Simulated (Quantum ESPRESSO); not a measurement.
Field gradients of NaBH₄ from a PBE PAW density (pw.x of a modified build of Quantum ESPRESSO, JTH datasets) with the all-electron reconstruction of Petrilli and co-workers, 30 Ha, k-mesh 5×5×4 through Γ:

```yaml
crystal:
  lattice:
    - [4.27632, 0.00000, 0.00000]
    - [0.00000, 4.27632, 0.00000]
    - [0.00000, 0.00000, 5.79883]
  atoms:
    - { symbol: Na, position: [0.50000, 0.50000, 0.50000] }
    - { symbol: Na, position: [0.00000, 0.00000, 0.00000] }
    - { symbol: B, position: [0.50000, 0.50000, 0.00000] }
    - { symbol: B, position: [0.00000, 0.00000, 0.50000] }
    - { symbol: H, position: [0.99142, 0.23321, 0.37928] }
    - { symbol: H, position: [0.23321, 0.00858, 0.62072] }
    - { symbol: H, position: [0.00858, 0.76679, 0.37928] }
    - { symbol: H, position: [0.76679, 0.99142, 0.62072] }
    - { symbol: H, position: [0.49142, 0.26679, 0.12072] }
    - { symbol: H, position: [0.73321, 0.49142, 0.87928] }
    - { symbol: H, position: [0.50858, 0.73321, 0.12072] }
    - { symbol: H, position: [0.26679, 0.50858, 0.87928] }
```
The geometry is a computed Materials Project entry, not a measured one. It is NaBH4 in P-42₁c; whether this form has been observed was not checked. Stability against distortions was not tested.

Vzz is the sum of three terms, each taken along its main axis: the smooth valence density, the ions (nucleus and frozen core) with the augmentation charges of all other spheres, and the all-electron minus smooth density in the atom's own sphere. The split hangs on the datasets.  Cores are frozen. Against all-electron runs on small test molecules, this scheme's |Vzz| missed by −3 to +1 % on H. Na had no test against all-electron runs.

| site | smooth valence density | ions and other spheres | own sphere | Vzz (a.u.) |
|---|---|---|---|---|
| Na (atoms 1, 2) | -0.019 | 0.017 | … | … |
| H (atoms 5, 6, 7, 8, 9, 10, …) | -0.262 | 0.445 | … | … |

Complete the blanks.


- Na (atoms 1, 2), own sphere: -0.035
- Na (atoms 1, 2), Vzz (a.u.): -0.038
- H (atoms 5, 6, 7, 8, 9, 10, …), own sphere: -0.001
- H (atoms 5, 6, 7, 8, 9, 10, …), Vzz (a.u.): 0.182
